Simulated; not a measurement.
BaTiO3, DFT, LDA, all-electron PAW with datasets made for the crystal, scalar-relativistic, run on 2 threads of Intel(R) Xeon(R) Platinum 8488C (Sapphire Rapids) on a shared host.

The cell comes from COD entry 9014756, which wasn't checked; take it as a given geometry. The listed cell was then made from it by scaling, straining or moving an atom.

Command: `dft run input.yaml --threads 2 --pin off --max-ram 8192MiB --backend cpu --events-out ev --progress --plain --runs-dir out`

```yaml
crystal:
  lattice:
    - [2.8276681575, 1.6325549719, 2.2713769758]
    - [-2.8276681575, 1.6325549719, 2.2713769758]
    - [0.0, -3.2651099438, 2.2713769758]
  atoms:
    - { symbol: Ba, position: [0.0, 0.0, 0.0] }
    - { symbol: Ti, position: [0.514, 0.514, 0.514] }
    - { symbol: O, position: [0.4916, 0.4916, 0.9815] }
    - { symbol: O, position: [0.4916, 0.9815, 0.4916] }
    - { symbol: O, position: [0.9815, 0.4916, 0.4916] }
kpoints:
  mp_grid: { grid: [9, 9, 9] }
scf:
  occupations: { method: fermi_dirac, width: 0.05 }
hamiltonian:
  xc: lda
  pseudopotentials: { kind: all_electron, datasets: crystal }
output:
  forces: true
  stress: true
  eigenvalues: true
  efg: { contact_densities: true }
```

Task: How large is the problem that the program sets up?

Result: 85 irreducible k-points, 2103 plane waves at Γ, 25 bands.

Task: Estimate the wall time and the peak memory.

Result: 40 s of wall time for 11 SCF iterations, with a peak of 1.7 GiB. Times on shared machines scatter by tens of per cent.

Task: And the same cell and mesh by PAW with the default files, asked for forces, stress, eigenvalues, efg, on the same hardware?

Result: 6.1 s, peak memory 0.56 GiB.
